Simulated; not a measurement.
Cu$_{3}$Au (Cu3Au type), conventional cell a = 3.735 Å, b = 3.735 Å, c = 3.735 Å, α = 90.00°, β = 90.00°, γ = 90.00°. The calculation uses the primitive cell of 4 atoms, to which meshes and values per cell refer.

This relaxed cell (volume V₀) is scaled evenly in all directions, its shape held. Symmetry pins the atoms to their sites.

Computed with r2SCAN (plane waves to 500 eV, PAW, scalar-relativistic). k mesh 13×13×13 (Γ-centred), Fermi-Dirac smearing 0.05 eV. E stands for the smeared free energy. Cu3Au is run without spin polarisation. Cu3Au was relaxed with its symmetry unable to fall. Spin-orbit coupling is left out, though Au is heavy. The zero of ΔE is the relaxed starting cell. The last digit holds for this mesh only.

```json
[
 {"V (Å³/atom)": "10.940", "ΔE (meV/atom)": "239.7"},
 {"V (Å³/atom)": "11.287", "ΔE (meV/atom)": "156.0"},
 {"V (Å³/atom)": "11.634", "ΔE (meV/atom)": "93.7"},
 {"V (Å³/atom)": "11.982", "ΔE (meV/atom)": "49.6"},
 {"V (Å³/atom)": "12.329", "ΔE (meV/atom)": "20.8"},
 {"V (Å³/atom)": "12.676", "ΔE (meV/atom)": "4.9"},
 {"V (Å³/atom)": "13.024", "ΔE (meV/atom)": "0.0"},
 {"V (Å³/atom)": "13.371", "ΔE (meV/atom)": "4.4"},
 {"V (Å³/atom)": "13.718", "ΔE (meV/atom)": "16.6"},
 {"V (Å³/atom)": "14.066", "ΔE (meV/atom)": "35.5"},
 {"V (Å³/atom)": "14.413", "ΔE (meV/atom)": "60.0"},
 {"V (Å³/atom)": "14.760", "ΔE (meV/atom)": "89.2"},
 {"V (Å³/atom)": "15.107", "ΔE (meV/atom)": "122.3"}
]
```

Problem. What is the fitted pressure derivative B₀′?

Solution. 5.2.

Problem. What bulk modulus B₀ follows from a third-order Birch-Murnaghan fit?

Solution. 160 GPa. Check by three points about V = 13.024 Å³/atom, step 0.695: d²E/dV² ≈ (21 − 2·0 + 17) meV / 0.695² = 0.0788 eV/Å⁶, and V·d²E/dV² × 160.2 = 164 GPa.

(Under strain, the slope of the energy per volume gives the stress and its curvature an elastic modulus.)
